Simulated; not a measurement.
Here is the system:

A bilayer cut from bulk MoS2 (2H-MoS2 type, space group P6_3/mmc), in the bulk's stacking and in-plane cell, with 15 Å of vacuum. The upper layer (atoms 4 to 6) slides over the lower.

```xyz
6
Lattice="3.1494 0.0000 0.0000 1.5747 2.7275 0.0000 0.0000 0.0000 24.1774" Properties=species:S:1:pos:R:3 pbc="T T T"
S      1.5747     0.9092     7.4902
Mo     3.1494     1.8183     9.0585
S      1.5747     0.9092    10.6254
S      3.1494     1.8183    13.5520
Mo     1.5747     0.9092    15.1188
S      3.1494     1.8183    16.6872
```

In-plane vectors a = (3.149, 0.000) Å, b = (1.575, 2.727) Å, area 8.59 Å². The shift is x·a + y·b, and the map repeats with period 1 in x and y. Atoms relax along the normal only. γ = [E(shift) − E(0)] / area.

The numbers are results of PBE-D3(BJ) (plane waves to 420 eV, PAW, scalar-relativistic), not measurements. k mesh 12×12×1 (Γ-centred), Fermi-Dirac smearing 0.05 eV. E is the zero-smearing estimate. MoS2 is run without spin polarisation. MoS2 was relaxed with its symmetry unable to fall. The PAW data are the program's earlier set. γ is measured from zero shift.

The scan covers x from 0.000 to 0.833 in 6 points and y from 0.000 to 0.833 in 6 points.

Q: Where does the grid have local minima besides zero shift?

A: (x, y) = (2/6, 2/6) at 35 mJ/m².

Q: Stepping between nearest grid points (6 neighbours each), what is the highest γ met on the easiest way from zero shift to the shift a?

A: 59 mJ/m².

Q: Which grid point, or set of equal points, is the highest, and at what γ?

A: x = 0.667, y = 0.667 (162 mJ/m²).

Q: Which atoms are eclipsed at x = 0.667, y = 0.667?

A: S above S.

(The slope of γ gives the shear force per area between the displaced halves; near zero shift its curvature is an elastic stiffness.)
